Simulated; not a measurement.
TeI₂ (P4_2/mnm) from a database of computed structures, relaxed with r2SCAN+rVV10, was run under altered settings. All numbers are computed, without spin polarisation but where a row says otherwise.

```yaml
crystal:
  lattice:
    - [8.41875, 0.00000, 0.00000]
    - [0.00000, 8.41875, 0.00000]
    - [0.00000, 0.00000, 4.08603]
  atoms:
    - { symbol: Te, position: [0.00000, 0.00000, 0.00000] }
    - { symbol: Te, position: [0.50000, 0.50000, 0.50000] }
    - { symbol: I, position: [0.31702, 0.31702, 0.00000] }
    - { symbol: I, position: [0.68298, 0.68298, 0.00000] }
    - { symbol: I, position: [0.18298, 0.81702, 0.50000] }
    - { symbol: I, position: [0.81702, 0.18298, 0.50000] }
```

The base run's other keys:
```yaml
kpoints:
  mp_grid: { grid: [2, 2, 4] }
hamiltonian:
  xc: hse06
scf:
  occupations: { method: fixed }
  n_extra_bands: 5
```

It takes 15 iterations with 5641 plane waves at 420 eV and 9 k points, and leaves a mean stress of +0.13 GPa. The gap over this mesh is 1.517 eV. It ran on 4 threads of Arm Neoverse N1, on a shared host.

Outcomes, with energy and stress as changes against the base:
```tsv
setting	outcome	ΔF (meV/atom)	Δ mean stress (GPa)	gap on the mesh (eV)	iterations	wall time
PBE hybrid, exx coeff 0.1, omega 0.3 1/Å	converged	–	+0.5	0.994	14	77 s
PBE hybrid, exx coeff -0.2, omega 0.5 1/Å	refused	–	–	–	–	0.03 s
scf.occupations: gaussian 0.001	converged	0.0	0.0	1.517	16	86 s
```
A dash marks a value that wasn't obtained or can't be compared. Stress is positive in compression. The base took 86 s. The base's mesh is coarse for a hybrid, so its own values aren't converged.

- PBE hybrid, exx coeff 0.1, omega 0.3 1/Å. That is 10 % exact exchange, screened with ω = 0.3 1/Å, against HSE06's 25 % screened at 0.208 1/Å. The mean stress moves by +0.5 GPa and the gap on the mesh by -0.523 eV (to 0.994). Totals of different functionals aren't comparable.
- PBE hybrid, exx coeff -0.2, omega 0.5 1/Å. The input is refused before any iteration. Error: invalid value for `hamiltonian.xc.exx.coeff`: must be finite and in (0, 1]; got -0.2

Within 1 meV an atom, 0.1 GPa and 0.005 eV of the base stay: scf.occupations: gaussian 0.001.

Spin-orbit coupling is left out, which matters wherever the heavy atoms make up the band edges.

The stress of a hybrid is loosely converged in these runs.

The meshes of the hybrids are coarse, so their gaps aren't converged to the digits shown.
